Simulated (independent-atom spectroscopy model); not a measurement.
# KScBP₂HO₉: electron-excited X-ray lines

Material: KScBP₂HO₉, density 2.684 g/cm³ (from a DFT-relaxed cell). Simulated for a thin foil from relativistic binary-encounter-Bethe cross sections with tabulated yields, Coster-Kronig feeding and branching; no absorption or detector response. Only a fixed set of main lines is modelled (Kα, Kβ; from Sc Lℓ, Lη, Lα, Lβ1-4,6,15, Lγ1-3; from Gd Mα and Mβ, which are rough), and Siegbahn partners within 80 eV are merged at their weighted mean. Lines under 0.5 % are left out.

Conditions: 200 keV beam, spectrum up to 40 keV.

```
energy (keV)  assignment  relative intensity
       0.183     B Kα1,2                 6.5
       0.348       Sc Lℓ                 2.1
       0.353       Sc Lη                 1.0
       0.396    Sc Lα1,2                 2.3
       0.400      Sc Lβ1                 1.2
       0.468    Sc Lβ3,4                0.64
       0.525     O Kα1,2               100.0
       2.010     P Kα1,2                38.8
       2.136     P Kβ1,3                 1.7
       3.313     K Kα1,2                21.5
       3.590     K Kβ1,3                 2.5
       4.089    Sc Kα1,2                22.1
       4.460    Sc Kβ1,3                 2.8
```

Q: How do the shares of the listed intensity compare with the atomic fractions?

A: O: 49.2 % of the intensity, 60.0 % of the atoms; P: 19.9 % of the intensity, 13.3 % of the atoms; Sc: 15.9 % of the intensity, 6.7 % of the atoms; K: 11.8 % of the intensity, 6.7 % of the atoms; B: 3.2 % of the intensity, 6.7 % of the atoms. Ionisation cross sections and fluorescence yields differ from line to line. No peak is listed for H (not excited, outside the range or under the cut).
